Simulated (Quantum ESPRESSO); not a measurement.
```
CELL_PARAMETERS angstrom
      6.31136     0.00000     0.00000
      0.00000     6.46567     0.00000
      0.00000     0.00000     4.17879
ATOMIC_POSITIONS crystal
  Ca 0.50000 0.50000 0.50000
  Ca 0.00000 0.00000 0.00000
  Cl 0.78225 0.18152 0.50000
  Cl 0.21775 0.81848 0.50000
  Cl 0.28225 0.31848 0.00000
  Cl 0.71775 0.68152 0.00000
```
The cell was made here from a computed Materials Project entry: Cl3 and its equivalents moved by 0.04 Å along (0.06, 1.00, 0.00), space group kept. The parent is CaCl2 in Pnnm; whether this form has been observed was not checked. Stability against distortions was not tested.

A lattice sum over point charges, one formal value an element (Ca +2, Cl -1), with no Sternheimer factor, costs far less than a self-consistent run. Taken along the main axis of each site's self-consistent tensor, it gives:

| site | V along that axis, point charges (a.u.) |
|---|---|
| Ca (atoms 1, 2) | 0.002 |
| Cl (atoms 3, 4, 5, 6) | -0.035 |

### Question
How do the values of a PBE PAW density (pw.x of a modified build of Quantum ESPRESSO, JTH datasets) with the all-electron reconstruction of Petrilli and co-workers compare?

### Answer
```csv
site,"Vzz, PAW (a.u.)",PAW over point charges
Ca,0.092,–
Cl,-0.534,15
```
  Cores are frozen. Against all-electron runs on small test molecules, this scheme's |Vzz| missed by −3 to −9 % on Cl. Ca had no test against all-electron runs.
